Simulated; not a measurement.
**Structure relaxation, FeCo**

The start is a relaxed FeCo cell with every coordinate shifted by Gaussian noise of σ = 0.2 Å. The structure is fully relaxed (lattice and positions, P = 0) with PBEsol (plane waves to 420 eV, PAW, scalar-relativistic). The first steps use a coarse 12×12×12 k-mesh.

The start:
```yaml
crystal:
  lattice:
    - [2.80013, 0.00000, 0.00000]
    - [0.00000, 2.80013, 0.00000]
    - [0.00000, 0.00000, 2.80013]
  atoms:
    - { symbol: Fe, position: [0.00426, 0.96124, 0.97745] }
    - { symbol: Co, position: [0.58127, 0.47237, 0.55193] }
```
Spin-polarised start, with parallel moments on Fe, Co.

Problem. How do the shortest distances between atoms change?

Solution. The closest pairs of elements (up to four, under 3.6 Å), start → end: Co–Fe 2.17 → 2.42 Å; Fe–Fe 2.80 → 2.80 Å; Co–Co 2.80 → 2.80 Å.

Problem. What magnetic moments remain?

Solution. Net 2.22 μB/atom, ferromagnetic.

Final values are on a 17×17×17 k-mesh of the relaxed cell. Spin state reached: ferromagnetic (net 2.22 μB/atom), from parallel starting moments; other spin orders were not run from this start.
